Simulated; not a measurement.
Mg$_{2}$Si (antifluorite type, space group Fm-3m)

```
Mg2Si
1.0
    0.00000     6.36442     6.36442
    3.18221     3.18221     6.36442
    3.18221     3.18221     0.00000
Si Mg
2 4
Direct
  0.00000   0.00000   0.00000
  0.50000   0.00000   0.00000
  0.00000   0.25000   0.25000
  0.50000   0.25000   0.25000
  0.00000   0.75000   0.75000
  0.50000   0.75000   0.75000
```

The atoms are displaced by Q × the pattern below (from a DFPT mode at X = (0.5, 0.5, 0.0), largest move 1; Q in Å), at fixed cell. (q is in reciprocal vectors of the primitive cell; the cell shown is doubled to hold the pattern.)

| atom | x | y | z |
|---|---|---|---|
| Mg3 | 0.000 | 0.000 | -1.000 |
| Mg4 | 0.000 | 0.000 | 1.000 |
| Mg5 | 0.000 | 0.000 | -1.000 |
| Mg6 | 0.000 | 0.000 | 1.000 |

Atoms not listed stay in place.

The numbers are results of PBE (plane waves to 420 eV, PAW, scalar-relativistic), not measurements. k mesh 9×9×9 (Γ-centred), Fermi-Dirac smearing 0.05 eV. Energies are smeared free energies. Mg2Si was relaxed with its symmetry unable to fall. The PAW data are the program's earlier set. The zero of ΔE is the undisplaced structure.

| Q (Å) | ΔE (meV/cell) |
|---|---|
| -0.180 | 132.1 |
| -0.150 | withheld |
| -0.120 | 58.6 |
| -0.090 | 32.9 |
| -0.060 | 14.6 |
| -0.030 | 3.7 |
| 0.000 | 0.0 |
| 0.030 | 3.7 |
| 0.060 | 14.6 |
| 0.090 | 32.9 |
| 0.120 | 58.6 |
| 0.150 | withheld |
| 0.180 | 132.1 |

### Question
Fit an even polynomial form (powers 2, 4) to the given rows and predict ΔE at Q = 0.150.

### Answer
Least squares on the 11 given rows: ΔE = (4060)·Q² + (519.9)·Q⁴, in meV/cell with Q in Å; root-mean-square residual 0.03 meV/cell. At 0.150 the fit gives 91.6 meV/cell; the calculation gives 91.7 meV/cell, so the interpolation is off by -0.1 (-0.1 %). The quadratic term alone would give 91.3 meV/cell.

(For displaced atoms, the force is minus the slope of the energy, and its curvature is a force constant, which sets phonon frequencies.)
